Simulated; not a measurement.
CsTlO₂: zone-centre modes

Level of theory: DFT PBE, scalar-relativistic, plane waves, PAW. Settings: plane waves to 420 eV, k-mesh 12×12×2 (Γ-centred), Gaussian smearing 0.05 eV. Spin–orbit coupling is left out, which can shift energies with elements as heavy as these. No spin polarisation.

Reference structure (relaxed at this level; it needn't be the usual structure):

```
Cs Tl O
1.0
     3.60444    0.00000    0.00000
    -1.80222    3.12154    0.00000
     0.00000    0.00000   13.48077
Cs Tl O
2 2 4
Direct
  0.33333 0.66667 0.75000
  0.66667 0.33333 0.25000
  0.00000 0.00000 0.00000
  0.00000 0.00000 0.50000
  0.33333 0.66667 0.41313
  0.33333 0.66667 0.08687
  0.66667 0.33333 0.58687
  0.66667 0.33333 0.91313
```

Harmonic modes by finite displacements of 0.02 Å, without the LO–TO term.

Problem. At this geometry, is the structure stable against these modes?

Solution. Yes: no mode is imaginary beyond 10 cm⁻¹, and only the three translations lie near zero.

Problem. List the wavenumbers in cm⁻¹.

Solution. 0, 0, 0, 31, 31, 41, 41, 54, 54, 76, 99, 103, 195, 195, 196, 196, 204, 204, 206, 206, 268, 378, 378, 379.

Cost: 1 run of about 4 core-minutes, on Intel Xeon Platinum 8488C (Sapphire Rapids) (shared hosts).